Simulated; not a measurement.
Consider the following.

MgZnO₂:
```yaml
crystal:
  lattice:
    - [1.48421, 0.85691, 4.80629]
    - [-1.48421, 0.85691, 4.80629]
    - [0.00000, -1.71382, 4.80629]
  atoms:
    - { symbol: Mg, position: [0.00000, 0.00000, 0.00000] }
    - { symbol: Zn, position: [0.50000, 0.50000, 0.50000] }
    - { symbol: O, position: [0.25205, 0.25205, 0.25205] }
    - { symbol: O, position: [0.74795, 0.74795, 0.74795] }
```

This is the LDA-relaxed structure.

**Question.** All from the unnamed program at the LDA level (PAW), unless another level is named. Predict the static dielectric constant ε0 (ions relaxed, cell fixed).

**Answer.** 16.6 (xx = yy), 14.1 (zz).

**Question.** Next, the Born charges (a third of the trace)?

**Answer.** Mg +2.11, Zn +2.22, O -2.16 e.

**Question.** Predict the electronic dielectric constant ε∞ (DFPT).

**Answer.** 4.02 (xx = yy), 3.95 (zz).

Space group R-3m. The first step of the workflow began from a Materials Project structure, measured or hypothetical; the Crystallography Open Database copy checked does not list it. With Mg and Zn taken as one species the cell has the higher symmetry Fm-3m, so it may be an ordered model of a mixed-site phase. Its standing as an ambient phase is unchecked. Symmetry was held in the LDA relaxation; of distortions, only those at the zone centre were tested.

Potentials: the later of the program's two PAW sets.
